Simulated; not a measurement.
Mo$_{2}$H$_{2}$NO$_{2}$:
```
CELL_PARAMETERS angstrom
      2.98192     0.00000     0.00000
     -1.49096     2.58242     0.00000
      0.00000     0.00000    41.00000
ATOMIC_POSITIONS crystal
  H  0.00000 0.00000 0.41209
  O  0.00000 0.00000 0.43572
  Mo 0.66667 0.33333 0.47096
  N  0.00000 0.00000 0.50000
  Mo 0.33333 0.66667 0.52904
  O  0.00000 0.00000 0.56428
  H  0.00000 0.00000 0.58791
```
The layer is periodic in x and y and isolated along z.

In-plane strain on the r²SCAN+D4-relaxed layer, atoms relaxed; DFT-r²SCAN+D4 with PAW potentials. Strained cells keep their symmetry and size, so buckling under compression is not allowed; words on stability below refer to the unstrained layer.

```json
[
 {"strain x / y (%)": "-2 / -2", "ΔE (meV/atom)": "7.1", "tension xx (N/m)": "-4.75", "tension yy (N/m)": "-4.75", "thickness (Å)": "7.32", "work function (eV)": "2.16"},
 {"strain x / y (%)": "-1 / 0", "ΔE (meV/atom)": "0.8", "tension xx (N/m)": "-2.17", "tension yy (N/m)": "-0.65", "thickness (Å)": "7.23", "work function (eV)": "1.97"},
 {"strain x / y (%)": "0 / 0", "ΔE (meV/atom)": "0.0", "tension xx (N/m)": "-0.04", "tension yy (N/m)": "-0.04", "thickness (Å)": "7.21", "work function (eV)": "1.91"},
 {"strain x / y (%)": "1 / 0", "ΔE (meV/atom)": "___", "tension xx (N/m)": "___", "tension yy (N/m)": "___", "thickness (Å)": "___", "work function (eV)": "___"},
 {"strain x / y (%)": "2 / 2", "ΔE (meV/atom)": "___", "tension xx (N/m)": "___", "tension yy (N/m)": "___", "thickness (Å)": "___", "work function (eV)": "___"}
]
```

Question: What belongs in the gaps?

Answer: 
- 2 / 2, ΔE (meV/atom): 6.8
- 2 / 2, tension xx (N/m): 4.89
- 2 / 2, tension yy (N/m): 4.89
- 2 / 2, thickness (Å): 7.13
- 2 / 2, work function (eV): 1.64
- 1 / 0, ΔE (meV/atom): 0.6
- 1 / 0, tension xx (N/m): 1.82
- 1 / 0, tension yy (N/m): 0.49
- 1 / 0, thickness (Å): 7.19
- 1 / 0, work function (eV): 1.85

Space group P-3m1 (M2XT2 MXene (hcp sites)-type). The layer was typed in or built on a layer type; whether it exists free-standing was not checked. Symmetry was held in the r²SCAN+D4 relaxation; whether a distortion lowers the energy is not shown. The workflow began spin-polarised and lost its moments. No Hubbard U is applied. Spin–orbit coupling is left out wherever it is not named.

Potentials: the later of the program's two PAW sets.
